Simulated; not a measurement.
# Vacancy hop by nudged elastic band: AgBiSe$_{2}$

Run with:

```bash
dft run input.yaml --threads 4 --pin off --max-ram 8192MiB --backend cpu --events-out ev --progress --plain --runs-dir out
```

The input file (plane waves):

```yaml
crystal:
  lattice:
    - [2.45021791, -7.89097551, 7.7e-06]
    - [0.0, 4.32588808, -7.03972688]
    - [5.74071568, 3.94549063, -2.08e-06]
  atoms:
    - { symbol: Ag, position: [-0.00209337, -0.00287669, 0.00184482] }
    - { symbol: Bi, position: [0.25244478, 0.25011458, 0.50170526] }
    - { symbol: Se, position: [0.13047219, 0.37473505, 0.78222849] }
    - { symbol: Se, position: [0.36717489, 0.13025832, 0.22029372] }
    - { symbol: Ag, position: [-0.00325839, 0.49951165, -0.00410299] }
    - { symbol: Bi, position: [0.25062946, 0.74886875, 0.50207527] }
    - { symbol: Se, position: [0.12927045, 0.86857307, 0.78329628] }
    - { symbol: Se, position: [0.36865615, 0.63005695, 0.2198879] }
    - { symbol: Ag, position: [0.50099316, 0.0033914, -0.00164121] }
    - { symbol: Bi, position: [0.74943221, 0.24893784, 0.50027226] }
    - { symbol: Se, position: [0.63249691, 0.37607201, 0.78443409] }
    - { symbol: Se, position: [0.86749333, 0.13048042, 0.2182664] }
    - { symbol: Ag, position: [0.500734, 0.50448463, 0.00038714] }
    - { symbol: Bi, position: [0.75361947, 0.75279368, 0.50347108] }
    - { symbol: Se, position: [0.62826485, 0.8691667, 0.78349427] }
kpoints:
  mp_grid: { grid: [2, 2, 2] }
magnetization:
  spin_polarized: false
scf:
  occupations: { method: fermi_dirac, width: 0.05 }
hamiltonian:
  pseudopotentials: { kind: paw }
  xc: pbe
basis:
  ecutwfc: 420
neb:
  images: 3
  relax_end_points: true
  climbing: true
  f_tol: 0.1
  max_iterations: 40
  order_check: false
  final_atoms:
    - { symbol: Ag, position: [-0.00209337, -0.00287669, 0.00184482] }
    - { symbol: Bi, position: [0.25244478, 0.25011458, 0.50170526] }
    - { symbol: Se, position: [-0.13135253, 0.62881434, 0.22046877] }
    - { symbol: Se, position: [0.36717489, 0.13025832, 0.22029372] }
    - { symbol: Ag, position: [-0.00325839, 0.49951165, -0.00410299] }
    - { symbol: Bi, position: [0.25062946, 0.74886875, 0.50207527] }
    - { symbol: Se, position: [0.12927045, 0.86857307, 0.78329628] }
    - { symbol: Se, position: [0.36865615, 0.63005695, 0.2198879] }
    - { symbol: Ag, position: [0.50099316, 0.0033914, -0.00164121] }
    - { symbol: Bi, position: [0.74943221, 0.24893784, 0.50027226] }
    - { symbol: Se, position: [0.63249691, 0.37607201, 0.78443409] }
    - { symbol: Se, position: [0.86749333, 0.13048042, 0.2182664] }
    - { symbol: Ag, position: [0.500734, 0.50448463, 0.00038714] }
    - { symbol: Bi, position: [0.75361947, 0.75279368, 0.50347108] }
    - { symbol: Se, position: [0.62826485, 0.8691667, 0.78349427] }
```

Origin of the cell: a database entry, scaled a little.

The cell is 2×2×1 cells of AgBiSe2 with one Se taken out; atom 3 (Se) hops into the empty site, 4.36 Å away before the end points are relaxed. All atoms were shaken by about 0.02 Å first.

Output (shortened):

```
Warning: neb: disabling space-group detection — the band's intermediate images generally break the endpoint symmetry, so no spatial operation reduces the k-mesh or symmetrises the density, ex […]
Pseudopotentials: kind: paw
Pseudopotential: Ag, paw, valence charge 19, recommended cutoff 420 eV (normal), Ag.paw
Pseudopotential: Bi, paw, valence charge 15, recommended cutoff 420 eV (normal), Bi.paw
Pseudopotential: Se, paw, valence charge 16, recommended cutoff 420 eV (normal), Se.paw
Functional definition: PBE
  exchange = pbe_x(kappa = kappa, mu = beta*pi^2/3)
  correlation = pbe_c(beta = beta)
parallel-image band execution: 3 concurrent image workers
NEB image 0
Crystal: 15 atoms, lattice volume = 386.954 Å³
Basis set: ecut = 420 eV, 7559 PW (Γ), exchange–correlation on 120×120×96 points (8 copies of the dense FFT grid, shifted against one another)
[… 9 lines left out …]
Initial density: superposition of atomic densities (neutral atoms: chi_scale 0, normalization atom), corrected by the library's trained network
Functional: x = pbe(κ = 0.804, μ = 0.219515), c = pbe(β = 0.066725)
SCF iter   1: F=—  HF=-118234.110762 eV  Δρ=1.91e-3  dr2=2.93e-2  defer=28
SCF iter   2: F=—  HF=-118234.111549 eV  Δρ=1.04e-3  dr2=8.00e-3  defer=76
SCF iter   3: F=—  HF=-118234.111094 eV  Δρ=4.49e-4  dr2=1.24e-3  defer=76
[… 2 lines left out …]
SCF iter   6: F=—  HF=-118234.111156 eV  Δρ=1.85e-5  dr2=1.72e-6  defer=76
SCF iter   7: F=—  HF=-118234.111156 eV  Δρ=9.26e-6  dr2=3.84e-7  defer=76
SCF iter   8: F=-118234.111156 eV  HF=-118234.111156 eV  Δρ=2.67e-6  dr2=4.20e-8
NEB iter   1: max|band force component| = 1.809e1 eV/Å  barrier→ = 12.2950 eV  barrier← = 12.2950 eV  Δτ_max = 0.2000 Å  (45 SCF iters)
NEB iter   2: max|band force component| = 7.796e0 eV/Å  barrier→ = 6.0828 eV  barrier← = 6.0828 eV  Δτ_max = 0.1982 Å  (27 SCF iters)
NEB iter   3: max|band force component| = 3.730e0 eV/Å  barrier→ = 3.9189 eV  barrier← = 3.9189 eV  Δτ_max = 0.1946 Å  (26 SCF iters)
NEB iter   4: max|band force component| = 1.832e0 eV/Å  barrier→ = 2.8381 eV  barrier← = 2.8381 eV  Δτ_max = 0.2000 Å  (26 SCF iters)
NEB iter   5: max|band force component| = 7.707e-1 eV/Å  barrier→ = 2.2375 eV  barrier← = 2.2375 eV  Δτ_max = 0.2000 Å  (26 SCF iters)
NEB iter   6: max|band force component| = 8.347e-1 eV/Å  barrier→ = 2.1162 eV  barrier← = 2.1162 eV  Δτ_max = 0.0999 Å  (26 SCF iters)
NEB iter   7: max|band force component| = 2.968e-1 eV/Å  barrier→ = 2.0080 eV  barrier← = 2.0080 eV  CI = image 2  Δτ_max = 0.1988 Å  (24 SCF iters)
NEB iter   8: max|band force component| = 2.762e-1 eV/Å  barrier→ = 1.9453 eV  barrier← = 1.9452 eV  CI = image 2  Δτ_max = 0.1002 Å  (24 SCF iters)
NEB iter   9: max|band force component| = 2.394e-1 eV/Å  barrier→ = 1.9188 eV  barrier← = 1.9188 eV  CI = image 2  Δτ_max = 0.2000 Å  (23 SCF iters)
NEB iter  10: max|band force component| = 5.115e-1 eV/Å  barrier→ = 1.9253 eV  barrier← = 1.9253 eV  CI = image 2  Δτ_max = 0.0998 Å  (25 SCF iters)
NEB iter  11: max|band force component| = 2.293e-1 eV/Å  barrier→ = 1.9500 eV  barrier← = 1.9500 eV  CI = image 2  Δτ_max = 0.1953 Å  (23 SCF iters)
NEB iter  12: max|band force component| = 1.809e-1 eV/Å  barrier→ = 1.9970 eV  barrier← = 1.9970 eV  CI = image 2  Δτ_max = 0.1380 Å  (26 SCF iters)
NEB iter  13: max|band force component| = 2.185e-1 eV/Å  barrier→ = 1.9630 eV  barrier← = 1.9630 eV  CI = image 2  Δτ_max = 0.0694 Å  (22 SCF iters)
NEB iter  14: max|band force component| = 1.494e-1 eV/Å  barrier→ = 1.9402 eV  barrier← = 1.9402 eV  CI = image 2  Δτ_max = 0.1064 Å  (19 SCF iters)
NEB iter  15: max|band force component| = 9.795e-2 eV/Å  barrier→ = 1.9375 eV  barrier← = 1.9375 eV  CI = image 2  Δτ_max = 0.1355 Å  (22 SCF iters)
NEB iter  16: max|band force component| = 4.998e-1 eV/Å  barrier→ = 1.9494 eV  barrier← = 1.9494 eV  CI = image 2  Δτ_max = 0.1353 Å  (8 SCF iters)
NEB iter  17: max|band force component| = 1.430e-1 eV/Å  barrier→ = 1.9561 eV  barrier← = 1.9561 eV  CI = image 2  Δτ_max = 0.0794 Å  (24 SCF iters)
NEB iter  18: max|band force component| = 3.987e-2 eV/Å  barrier→ = 1.9517 eV  barrier← = 1.9516 eV  CI = image 2  Δτ_max = 0.0000 Å  (21 SCF iters)
--- NEB band (5 images, 18 band iterations, 437 SCF iterations, 306 more in tests of the images' electronic states and relaxations of end points) ---
  forward barrier  = 1.951651 eV
  backward barrier = 1.951640 eV
  lagrangian_above_aufbau_ev (what the smearing adds, to first order; not taken off the barriers): saddle image -0.007618 eV, end points -0.000009 and -0.000008 eV
  climbing image's point = of an order that was not read
  energies are F+E_penalty+E_count in eV, relative to image 0
  image     s (Å)  Δ vs image 0  max|band force component| (eV/Å)
      0    0.0000      0.000000                                 —
      1    2.1456      0.118665                          3.014e-2
  *   2    4.2909      1.951651                          3.987e-2
      3    6.9148      0.647240                          1.672e-2
      4    9.5384      0.000012                                 —
```

The converged band:

```csv
image,path over all atoms (Å),ΔF (eV),Se x,y,z (Å)
0,0.00,0.000,4.62,3.53,-2.60
1,2.15,0.119,4.46,3.60,-2.69
2,4.29,1.952,2.95,3.63,-3.24
3,6.91,0.647,1.39,4.44,-4.19
4,9.54,0.000,1.13,4.76,-4.45
```

Relaxed start, forces in eV/Å:

```xyz
15
Lattice="2.450 -7.891 0.000 0.000 4.326 -7.040 5.741 3.945 0.000" Properties=species:S:1:pos:R:3:forces:R:3 pbc="T T T" image=0
Ag   -0.061   -0.129   -0.023    0.003    0.002   -0.002
Bi    3.513    0.956   -1.690   -0.002    0.003   -0.002
Se    4.625    3.527   -2.603   -0.001    0.000   -0.001
Se    2.209   -1.589   -0.853   -0.002   -0.001    0.000
Ag    0.757    4.298   -4.339    0.002   -0.001    0.001
Bi    3.395    3.155   -5.178    0.002   -0.007    0.002
Se    4.730    5.669   -6.080    0.001    0.003    0.001
Se    2.256    0.541   -4.371    0.002    0.002    0.002
Ag    1.167   -4.132    0.070   -0.004    0.000   -0.001
Bi    4.667   -3.020   -1.787    0.000   -0.005    0.005
Se    5.956   -0.435   -2.558    0.001    0.000   -0.002
Se    3.468   -5.544   -0.811    0.002    0.000    0.000
Ag    1.131   -1.863   -3.450    0.002    0.003    0.001
Bi    4.628   -0.898   -5.212   -0.002    0.003   -0.002
Se    5.842    1.610   -6.059   -0.004   -0.002    0.000
```

Highest image (2), forces in eV/Å:

```xyz
15
Lattice="2.450 -7.891 0.000 0.000 4.326 -7.040 5.741 3.945 0.000" Properties=species:S:1:pos:R:3:forces:R:3 pbc="T T T" image=2
Ag    0.211    0.135    0.680   -0.013   -0.006    0.001
Bi    3.284    1.129   -1.855    0.006   -0.033    0.019
Se    2.954    3.635   -3.239   -0.043   -0.015   -0.007
Se    1.568   -1.165   -1.291    0.004    0.006   -0.002
Ag    0.297    2.973   -3.829    0.020   -0.007    0.011
Bi    3.448    3.252   -5.871    0.028   -0.022   -0.029
Se    4.845    5.786   -6.108    0.016    0.014   -0.014
Se    2.278    0.458   -4.492   -0.001    0.013   -0.003
Ag    1.337   -3.765   -0.055   -0.003   -0.003    0.000
Bi    4.385   -2.435   -1.518    0.003    0.014    0.043
Se    6.065   -0.313   -2.570    0.009    0.023    0.004
Se    3.401   -5.503   -0.679    0.001    0.010   -0.008
Ag    1.778   -2.146   -3.823   -0.012   -0.008   -0.002
Bi    4.631   -0.966   -5.175   -0.014   -0.012    0.001
Se    5.869    1.543   -6.014   -0.001    0.028   -0.014
```

Relaxed end, forces in eV/Å:

```xyz
15
Lattice="2.450 -7.891 0.000 0.000 4.326 -7.040 5.741 3.945 0.000" Properties=species:S:1:pos:R:3:forces:R:3 pbc="T T T" image=4
Ag    0.071    0.149    0.014   -0.001   -0.002   -0.002
Bi    3.572    1.297   -1.839    0.004    0.003    0.000
Se    1.126    4.761   -4.445    0.000    0.001    0.000
Se    2.360   -1.209   -0.992   -0.003   -0.003    0.001
Ag   -0.746    0.050   -2.711    0.001    0.000    0.000
Bi    3.536    3.423   -5.263    0.001   -0.004   -0.002
Se    4.734    5.945   -6.241   -0.001    0.001    0.000
Se    2.245    0.835   -4.494    0.001    0.003    0.003
Ag    1.293   -3.739   -0.082    0.002    0.000    0.001
Bi    4.807   -2.752   -1.873   -0.001   -0.001    0.004
Se    5.944   -0.143   -2.680   -0.001    0.000   -0.001
Se    3.468   -5.272   -0.971    0.003    0.000   -0.003
Ag    1.329   -1.682   -3.601   -0.003    0.000    0.002
Bi    4.685   -0.558   -5.361    0.004    0.002    0.000
Se    5.993    1.987   -6.195   -0.005    0.000   -0.002
```

Barrier of this path: 1.95 eV forwards, 1.95 eV backwards, after 18 band iterations.

Caveats: no spin-orbit coupling, though heavy elements are present; the k mesh is coarse if the cell is a metal; a small cell with a neutral vacancy and no spin, whose shape can make like sites unlike; the cell is held at a rescaled volume, and strain moves barriers; the hop was drawn among near neighbours and need not be the easiest path; few images and a loose tolerance, and neither the top nor the ends were tested for their order; another atom moves far along the path.

It ran for 8.9 min on 4 threads of Intel(R) Xeon(R) 6975P-C (Granite Rapids) (shared host), peak memory 2.5 GiB, from the program's own first density.
